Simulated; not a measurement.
SiC (wurtzite), relaxed with LDA (plane waves, PAW): a = b = 3.0563 Å, c = 5.0161 Å, α = β = 90.00°, γ = 120.00°.

| Quantity | Result |
|---|---|
| gap (eV) | 2.13 |
| ΔH_f (eV/atom) | -0.28 |
| B₀ by P(V) fit (GPa) | 231 |
| electron conductivity mass (mₑ) | 0.35 |

**Question.** The same phase is relaxed and computed with PBE in the same code. What are the cell and these values now?

**Answer.** a = b = 3.092 Å, c = 5.074 Å, α = β = 90.00°, γ = 120.00°.

gap (eV): 2.31
ΔH_f (eV/atom): -0.20
B₀ by P(V) fit (GPa): 213
electron conductivity mass (mₑ): 0.36

All cells were relaxed under the symmetry of their starts (and spin orders); stability against distortions was not tested throughout.

Potentials: the earlier of the program's two PAW sets. The files were generated under PBE; for other functionals the program regenerates the frozen cores, and for LDA and PBEsol the local potential too.

The program is a plane-wave DFT code.

Formation energies count from the lowest solids of the elements computed at the same level, not from gases.
